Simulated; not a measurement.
Crystals of one structure type (CsCl type), relaxed and computed with r²SCAN (plane waves, PAW).

```
crystal  a (Å)  ΔH_f (eV/atom)  B₀ by P(V) fit (GPa)  spin order and moments (μB)
-------  -----  --------------  --------------------  ---------------------------
SiGe     3.215            0.74                  77.3           not spin-polarised
NiGe     2.935            0.04                   151             moments vanished
GeRh     3.047           -0.25                   195           not spin-polarised
GePd     3.140           -0.16                   132           not spin-polarised
GeW      3.113            0.50                   223           not spin-polarised
```

Constructed cells (a structure type filled with these elements, in neither database checked): SiGe, CsCl type; NiGe, CsCl type; GeRh, CsCl type; GePd, CsCl type; GeW, CsCl type. Began spin-polarised and lost the moments: NiGe, CsCl type. Unstable at this level: GeRh, CsCl type. All cells were relaxed under the symmetry of their starts (and spin orders); stability against distortions was not tested throughout. Rows with no word on spin ran without spin polarisation. Spin–orbit coupling is left out wherever it is not named.

Potentials: the later of the program's two PAW sets.

Formation energies count from the lowest solids of the elements computed at the same level, not from gases.
